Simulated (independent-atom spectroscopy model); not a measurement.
**X-ray reflectivity of Ag / WO₃ / Al₂O₃**

Simulated: specular X-ray reflectivity by Parratt recursion with Névot-Croce roughness and Henke factors; no beam divergence or background; θ is the grazing angle of incidence, not 2θ. Photon energy 8047.8 eV; layers from the top.

```tsv
layer	density (g/cm³)	thickness (nm)	roughness of its top (nm)
Ag	9.02	20.3	0.37
WO₃	6.79	33.6	0.67
Al₂O₃	3.95	substrate	0.46
```

```csv
θ (°),log₁₀ R
0.07,-0.01
0.09,-0.02
0.11,-0.02
0.13,-0.03
0.15,-0.03
0.17,-0.04
0.19,-0.04
0.21,-0.05
0.23,-0.05
0.25,-0.06
0.27,-0.07
0.29,-0.08
0.31,-0.09
0.33,-0.11
0.35,-0.13
0.37,-0.17
0.39,-0.23
0.41,-0.34
0.43,-0.56
0.45,-0.92
0.47,-1.07
0.49,-1.14
0.51,-1.07
0.53,-1.15
0.55,-1.41
0.57,-1.58
0.59,-1.75
0.61,-1.97
0.63,-1.80
0.65,-1.69
0.67,-1.80
0.69,-1.87
0.71,-1.89
0.73,-2.07
0.75,-2.42
0.77,-2.43
0.79,-2.34
0.81,-2.42
0.83,-2.38
0.85,-2.24
```

The reflectivity stays below one half from 0.41° on. Away from its ends the grid shows 4 minima deeper than 0.02 in log₁₀ R, and log₁₀ R is -2.2 at 0.85°.
